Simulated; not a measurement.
The cell below belongs to a search over invented structures; it isn't taken from experiment.

Input and command of a plane-wave DFT calculation:

```yaml
crystal:
  lattice:
    - [3.3359203, 0.0, 0.0]
    - [-1.66796015, 2.88899173, 0.0]
    - [0.0, 0.0, 5.58912728]
  atoms:
    - { symbol: Sc, position: [0.66666667, 0.33333333, 0.38278857] }
    - { symbol: Sc, position: [0.33333333, 0.66666667, 0.61721143] }
    - { symbol: "N", position: [0.66666667, 0.33333333, 0.77938485], spin: 1.0 }
    - { symbol: "N", position: [0.33333333, 0.66666667, 0.22061515], spin: 1.0 }
    - { symbol: O, position: [0.0, 0.0, 0.0], spin: 1.0 }
basis:
  ecutwfc: 420
kpoints:
  mp_grid: { grid: [6, 6, 4] }
hamiltonian:
  xc: pbe
scf:
  occupations: { method: gaussian, width: 0.1 }
  lower_state_search: "off"
output:
  forces: true
  stress: true
  eigenvalues: true
  populations: true
magnetization:
  spin_polarized: true
relax:
  adjacent_minimum: "off"
  f_tol: 0.04
  max_steps: 70
  cell: { stress_tol: 0.4 }
```

```bash
dft run input.yaml --threads 1 --pin off --max-ram 2560MiB --backend cpu --events-out ev --progress --plain --runs-dir out
```

Processor: Intel(R) Xeon(R) Platinum 8259CL CPU @ 2.50GHz (Skylake/Cascade Lake), 1 thread, on a host shared with other jobs.

Q: How long does it run, and how much memory does it take?

A: About 64 s, peak memory 0.44 GiB. It solves 26 bands at 24 k points (after reduction by symmetry) with about 1123 plane waves (on the last cell), in 116 SCF iterations over 13 ionic steps.
